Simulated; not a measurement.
HgS:
```
HgS
1.0
    4.20079     0.00000     0.00000
   -2.10039     3.63799     0.00000
    0.00000     0.00000     9.57356
Hg S
3 3
Direct
  0.73281   0.00000   0.66667
  0.00000   0.73281   0.33333
  0.26719   0.26719   0.00000
  0.48366   0.00000   0.16667
  0.00000   0.48366   0.83333
  0.51634   0.51634   0.50000
```

Plane-wave PAW r²SCAN+D4 gives a gap of 1.78 eV without spin–orbit coupling, maximum off the standard path, at k = (-0.083, 0.000, 0.370), minimum at Γ.

Problem. What happens when spin–orbit coupling is switched on?

Solution. The gap falls by 0.02 eV, to 1.76 eV; maximum off the standard path, at k = (-0.083, 0.000, 0.385), minimum on the Γ–A line, 2 % of the way from Γ.

Space group P3_221. Symmetry was held in the r²SCAN+D4 relaxation; of distortions, only those at the zone centre were tested.

Potentials: the later of the program's two PAW sets.
